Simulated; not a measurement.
An input:

Input:
```yaml
crystal:
  lattice:
    - [7.5403188665, 0.0, 0.0]
    - [0.0, 6.3484590543, 0.0]
    - [-2.3477701707, 0.0, 8.7264943399]
  atoms:
    - { symbol: Mo, position: [0.8256098737, 0.75, 0.1495279488] }
    - { symbol: Mo, position: [0.1743901263, 0.25, 0.8504720512] }
    - { symbol: Mo, position: [0.6035540864, 0.75, 0.7140452897] }
    - { symbol: Mo, position: [0.3964459135, 0.25, 0.2859547103] }
    - { symbol: P, position: [0.9342380076, 0.25, 0.117780762] }
    - { symbol: P, position: [0.0657619924, 0.75, 0.882219238] }
    - { symbol: P, position: [0.4913051681, 0.75, 0.3317181513] }
    - { symbol: P, position: [0.5086948319, 0.25, 0.6682818487] }
    - { symbol: O, position: [0.9696362058, 0.75, 0.3224075887] }
    - { symbol: O, position: [0.0303637942, 0.25, 0.6775924113] }
    - { symbol: O, position: [0.8107615563, 0.0545117327, 0.1172272156] }
    - { symbol: O, position: [0.1892384437, 0.9454882673, 0.8827727844] }
    - { symbol: O, position: [0.1892384437, 0.5545117327, 0.8827727844] }
    - { symbol: O, position: [0.8107615563, 0.4454882673, 0.1172272156] }
    - { symbol: O, position: [0.8997296069, 0.75, 0.7492046058] }
    - { symbol: O, position: [0.1002703931, 0.25, 0.2507953942] }
    - { symbol: O, position: [0.981281411, 0.25, 0.9606613207] }
    - { symbol: O, position: [0.018718589, 0.75, 0.0393386793] }
    - { symbol: O, position: [0.6002717289, 0.75, 0.2046286124] }
    - { symbol: O, position: [0.3997282711, 0.25, 0.7953713876] }
    - { symbol: O, position: [0.6266074345, 0.25, 0.3449509625] }
    - { symbol: O, position: [0.3733925655, 0.75, 0.6550490375] }
    - { symbol: O, position: [0.6277507106, 0.75, 0.4862371634] }
    - { symbol: O, position: [0.3722492894, 0.25, 0.5137628366] }
    - { symbol: O, position: [0.6346940547, 0.0578298422, 0.6988690739] }
    - { symbol: O, position: [0.3653059453, 0.9421701578, 0.3011309261] }
    - { symbol: O, position: [0.3653059453, 0.5578298422, 0.3011309261] }
    - { symbol: O, position: [0.6346940547, 0.4421701578, 0.6988690739] }
    - { symbol: O, position: [0.6450579782, 0.75, 0.9134311737] }
    - { symbol: O, position: [0.3549420218, 0.25, 0.0865688263] }
kpoints:
  mp_grid: { grid: [4, 5, 4] }
hamiltonian:
  xc: r2scan
  pseudopotentials: { kind: paw }
scf:
  occupations: { method: gaussian, width: 0.01 }
relax:
  f_tol: 0.01
  max_steps: 60
  cell: { stress_tol: 0.015 }
output: { eigenvalues: true }
```

How many symmetry operations and irreducible k-points will the run report?

4 operations, 30 of 80 k-points.

With a cutoff of 500 eV, how many plane waves at Γ?

10635.

It took roughly 16 core-minutes on shared server cores.

Space group P2_1/m. The first step of the workflow began from a Materials Project structure, measured or hypothetical; the Crystallography Open Database copy checked does not list it. COD files the formula under space group No. 62, so this cell is another polymorph or a model. Whether it is the stable phase at ambient conditions was not checked. The cell was relaxed with r²SCAN under the symmetry of its start; its stability against distortions is not shown here. The run is not spin-polarised. No Hubbard U is applied.

Potentials: the later of the program's two PAW sets.

The program is a plane-wave DFT code.
